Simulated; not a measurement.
PbF4:
```
PbF4
1.0
   -2.14258     2.14258     3.92389
    2.14258    -2.14258     3.92389
    2.14258     2.14258    -3.92389
Pb F
1 4
Direct
  0.00000   0.00000   0.00000
  0.74888   0.74888   0.00000
  0.25112   0.25112   0.00000
  0.50000   0.00000   0.50000
  0.00000   0.50000   0.50000
```

Relaxed with r²SCAN+D4. Special points in fractions of this cell's reciprocal vectors: Γ (0.000, 0.000, 0.000); X (0.000, 0.000, 0.500); P (0.250, 0.250, 0.250); N (0.000, 0.500, 0.000); M (0.500, 0.500, -0.500); S (0.325, 0.675, -0.325); S0 (-0.325, 0.325, 0.325); R (-0.149, 0.149, 0.500); G (0.500, 0.500, -0.149).

### Question
List the band energies nearest the valence-band maximum at these points for DFT-r²SCAN+D4 with PAW potentials.

### Answer
In eV from the valence-band maximum; about four levels below and three above (degenerate sets whole), none deeper than 8.9 eV; … stands for higher levels left out; points with the same levels are listed once.

```json
[
 {"k": "Γ", "below": "-0.87 -0.87 -0.68 -0.19 -0.19", "above": "2.72 12.19 …"},
 {"k": "X", "below": "-0.26 -0.19 -0.10 0.00", "above": "6.25 9.68 …"},
 {"k": "P", "below": "-0.56 -0.56 -0.27 -0.10 -0.10", "above": "6.25 …"},
 {"k": "N", "below": "-0.48 -0.40 -0.31 -0.28", "above": "4.84 10.04 …"},
 {"k": "M", "below": "-0.62 -0.62 -0.09 -0.09", "above": "3.56 11.03 …"},
 {"k": "S", "below": "-0.54 -0.51 -0.32 -0.08", "above": "4.51 10.80 …"},
 {"k": "R", "below": "-0.45 -0.26 -0.21 -0.02", "above": "5.41 10.53 …"}
]
```

Space group I4/mmm. The workflow started from a Materials Project entry (that database holds measured and hypothetical structures alike); the Crystallography Open Database files this formula in space group No. 139, but the cells were not matched. Whether it is the stable phase at ambient conditions was not checked. The r²SCAN+D4 relaxation kept the symmetry of its start; its stability against distortions is not shown here. Spin–orbit coupling is left out wherever it is not named.

Potentials: the later of the program's two PAW sets.
